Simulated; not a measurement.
NiRuN2:
```
CELL_PARAMETERS angstrom
      1.40305     0.81005     6.05021
     -1.40305     0.81005     6.05021
      0.00000    -1.62010     6.05021
ATOMIC_POSITIONS crystal
  Ru 0.50000 0.50000 0.50000
  Ni 0.00000 0.00000 0.00000
  N  0.90217 0.90217 0.90217
  N  0.09783 0.09783 0.09783
```
The run is spin-polarised; moments, atom by atom: -0.44, 0.15, -0.09, -0.09 μB.

Relaxed with r²SCAN. Special points in fractions of this cell's reciprocal vectors: Γ (0.000, 0.000, 0.000); T (0.500, 0.500, 0.500); H2 (0.821, 0.179, 0.500); H0 (0.500, -0.179, 0.179); L (0.500, 0.000, 0.000); S0 (0.339, -0.339, 0.000); S2 (0.661, 0.000, 0.339); F (0.500, 0.000, 0.500).

Q: List the band energies nearest the Fermi level at these points for DFT-r²SCAN with PAW potentials.

A: In eV from the Fermi level; about four levels below and three above (degenerate sets whole), none deeper than 8.9 eV; … stands for higher levels left out; points with the same levels are listed once.

| k | below | above |
|---|---|---|
| Γ ↑ | -1.46 -1.46 -0.70 -0.70 | 4.35 4.35 … |
| T ↑ | -1.85 -1.85 -1.57 -1.57 -0.82 | 0.48 0.48 3.83 3.83 |
| H2 ↑ | -1.59 -1.15 -0.62 -0.14 | 0.62 1.15 3.94 |
| L ↑ | -2.67 -1.17 -0.60 -0.15 | 0.18 0.60 0.93 |
| S0 ↑ | -1.57 -1.10 -0.73 -0.02 | 0.57 1.15 3.99 |
| F ↑ | -1.80 -1.77 -1.77 -0.60 | 0.18 0.35 1.60 |
| Γ ↓ | -1.37 -1.37 -0.93 -0.93 | 4.07 4.07 … |
| T ↓ | -2.38 -2.38 -1.39 -1.39 -1.13 | 0.39 0.39 3.54 3.54 |
| H2 ↓ | -1.47 -1.10 -0.65 -0.57 | 0.18 1.10 3.73 |
| L ↓ | -1.09 -0.56 -0.40 -0.18 | 0.44 0.84 3.53 |
| S0 ↓ | -1.45 -1.04 -0.91 -0.35 | 0.16 1.10 3.79 |
| F ↓ | -1.78 -1.67 -0.55 -0.40 | 0.47 1.17 3.77 |

Space group R-3m. The start of the workflow was typed in or built on a structure type; neither database checked (COD, Materials Project) lists it. Its standing as an ambient phase is unchecked. The cell was relaxed with r²SCAN under the symmetry of its start; its stability against distortions is not shown here. The final state is ferrimagnetic, with a small Ni moment opposite to that of Ru, and not a proven ground state. Its formation energy is positive at this level, so the cell may be metastable or incomplete. Other orbital occupations within this spin state were not tried. No Hubbard U is applied. Spin–orbit coupling is left out wherever it is not named.

Potentials: the later of the program's two PAW sets.
